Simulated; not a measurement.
All numbers below come from DFT PBE, scalar-relativistic, plane waves, PAW, and for the lanthanide a 4f-in-core norm-conserving potential. Settings: cutoff 690 eV, Γ-centred meshes spaced at most about 0.3 Å⁻¹, and about 0.25 Å⁻¹ or finer for metals (2π included), Gaussian smearing. No spin polarisation in the final relaxations.

These are static total energies at zero pressure.

Two relaxed structures of HoSbO₄:

A.

```
CELL_PARAMETERS angstrom
0.00000 3.85969 3.85969
3.85969 0.00000 3.85969
3.85969 3.85969 0.00000
ATOMIC_POSITIONS crystal
Ho 0.50000 0.50000 0.50000
Sb 0.00000 0.00000 0.00000
O 0.13906 0.13906 0.13906
O 0.58281 0.13906 0.13906
O 0.13906 0.13906 0.58281
O 0.13906 0.58281 0.13906
```

B.

```
CELL_PARAMETERS angstrom
4.11467 0.00000 0.00000
-2.05734 3.56341 0.00000
0.00000 0.00000 6.69500
ATOMIC_POSITIONS crystal
Ho 0.00000 0.00000 0.00000
Sb 0.00000 0.00000 0.50000
O 0.33333 0.66667 0.10473
O 0.66667 0.33333 0.10473
O 0.66667 0.33333 0.89527
O 0.33333 0.66667 0.89527
```

Question: Which is lower in energy, and by how much?

Answer: A is lower, by 31 meV/atom. A has space group F-43m (No. 216), 19.2 Å³/atom and a gap of 0.58 eV on its mesh; B has space group P6/mmm (No. 191), 16.4 Å³/atom and no gap. The shortest distance is 1.86 Å (Sb–O) in A and 1.40 Å (O–O) in B. B holds O–O pairs (shortest 1.40 Å, as in peroxide); in A the shortest O–O distance is 2.42 Å. The lower one is the more open, so pressure narrows the difference. In A, Ho is surrounded by 12 O at 3.17 Å; Sb has 4 O at 1.86 Å; O is surrounded by 1 Sb at 1.86 Å, 3 O at 2.42 Å, 3 O at 3.04 Å and 3 Ho at 3.17 Å. In B, around Ho lie 12 O at 2.48 Å and 2 Sb at 3.35 Å; Sb is surrounded by 2 Ho at 3.35 Å and 12 O at 3.56 Å; O is surrounded by 1 O at 1.40 Å, 3 O at 2.38 Å, 3 Ho at 2.48 Å, 3 O at 2.76 Å and 3 Sb at 3.56 Å. Both come from invented guesses. A third cell relaxed alike, in P-43m, lies 1.22 eV/atom below the lower of the two.

Spin–orbit coupling, which can matter for Sb, is left out. Kohn–Sham gaps at this level usually fall short of measured ones. The missing spin–orbit coupling can work the other way here. Cells relaxed within their symmetry can be saddle points.

The lanthanide is trivalent by construction, without f bands, f moments or other valences.

Cost: 3 of the runs behind this (PBE cell relaxation; inputs of 6 atoms) took 60 s to 4.9 min of wall time each, on one thread of Intel Xeon at 2.5 GHz (Skylake/Cascade Lake). Launch command: `dft run input.yaml --threads 1 --pin off --max-ram 2560MiB --backend cpu --events-out ev --progress --plain --runs-dir out`. The hosts were shared with other jobs. The program was a development build.
